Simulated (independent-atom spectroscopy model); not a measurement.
## X-ray reflectivity of MoS₂ / SiC

Calculated: specular X-ray reflectivity by Parratt recursion with Névot-Croce roughness and Henke factors; no beam divergence or background; θ is the grazing angle of incidence, not 2θ. Photon energy 6930.3 eV; layers from the top.

```
layer  density (g/cm³)  thickness (nm)  roughness of its top (nm)
 MoS₂             4.75            1.59                       0.48
  SiC             3.21       substrate                       0.41
```

| θ (°) | log₁₀ R |
| --- | --- |
| 0.1 | -0.01 |
| 0.15 | -0.02 |
| 0.2 | -0.03 |
| 0.25 | -0.05 |
| 0.3 | -0.13 |
| 0.35 | -0.94 |
| 0.4 | -1.32 |
| 0.45 | -1.60 |
| 0.5 | -1.81 |
| 0.55 | -2.00 |
| 0.6 | -2.15 |
| 0.65 | -2.30 |
| 0.7 | -2.42 |
| 0.75 | -2.54 |
| 0.8 | -2.65 |
| 0.85 | -2.75 |
| 0.9 | -2.84 |
| 0.95 | -2.93 |
| 1 | -3.02 |
| 1.05 | -3.10 |
| 1.1 | -3.18 |
| 1.15 | -3.26 |
| 1.2 | -3.34 |
| 1.25 | -3.42 |
| 1.3 | -3.49 |
| 1.35 | -3.57 |
| 1.4 | -3.64 |
| 1.45 | -3.72 |
| 1.5 | -3.79 |
| 1.55 | -3.86 |
| 1.6 | -3.94 |
| 1.65 | -4.01 |
| 1.7 | -4.09 |
| 1.75 | -4.17 |
| 1.8 | -4.24 |
| 1.85 | -4.32 |
| 1.9 | -4.40 |
| 1.95 | -4.48 |
| 2 | -4.56 |
| 2.05 | -4.64 |
| 2.1 | -4.73 |
| 2.15 | -4.81 |
| 2.2 | -4.90 |
| 2.25 | -4.99 |
| 2.3 | -5.08 |
| 2.35 | -5.17 |
| 2.4 | -5.26 |
| 2.45 | -5.36 |
| 2.5 | -5.45 |
| 2.55 | -5.55 |
| 2.6 | -5.66 |
| 2.65 | -5.76 |
| 2.7 | -5.87 |
| 2.75 | -5.98 |
| 2.8 | -6.09 |
| 2.85 | -6.20 |
| 2.9 | -6.32 |
| 2.95 | -6.44 |
| 3 | -6.56 |
| 3.05 | -6.68 |

The reflectivity stays below one half from 0.35° on. Away from its ends the grid shows no minima deeper than 0.02 in log₁₀ R, and log₁₀ R is -6.7 at 3.05°.
